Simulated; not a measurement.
How far is this MgZnO4 from the hull?

Computed with DFT PBE, scalar-relativistic, plane waves, PAW. All cells share a 420 eV cutoff and Γ-centred k meshes spaced at most about 0.3 Å⁻¹ (about 0.25 or finer for metals, 2π included). Spin is collinear in cells that carry moments; the others ran without spin or lost their moments.

The zero of energy is the elements' standard structures at the same level (O₂ as a molecule); no fitted shifts are applied.

These are static total energies at zero pressure. Another magnetic order may lie lower.

The competitors are the elements and 18 reference phases of this chemical system (from databases or known types, among them Mg15Zn, Mg2Zn, Mg2Zn11, Mg2ZnO3, Mg3Zn, Mg3ZnO4, Mg5Zn, MgO), relaxed at the same level; some compounds that the Crystallography Open Database lists (Mg21Zn25, Mg4Zn7) aren't among them, so the margin is a lower bound.

The candidate was reached from: NaYF4 type (P4/mmm).

```
Mg Zn O
1.0
     3.54076    0.00000    0.00000
     0.00000    3.54076    0.00000
     0.00000    0.00000    4.98910
Mg Zn O
1 1 4
Direct
  0.00000 0.00000 0.00000
  0.50000 0.50000 0.50000
  0.50000 0.00000 0.75060
  0.00000 0.50000 0.24940
  0.50000 0.00000 0.24940
  0.00000 0.50000 0.75060
```

The lowest competing mixture at this composition:

```csv
phase,space group,source,share of atoms,ΔE_f (eV/atom)
O₂ gas,-,element,0.3333,0.000
MgO,Fm-3m (No. 225),Materials Project,0.3333,-2.685
ZnO,P6_3mc (No. 186),COD,0.3333,-1.424
```

Q: What are the hull's energy here, the candidate's formation energy and its margin?

A: The hull lies at -1.370 eV/atom, the weighted sum of the last column. The candidate has -0.659 eV/atom, which is at least 0.71 eV/atom above it. The candidate matches no cell in the subsets of the Crystallography Open Database and the Materials Project at hand. Such a cell could exist only far from equilibrium. It carries parallel moments up to 0.9 μB.
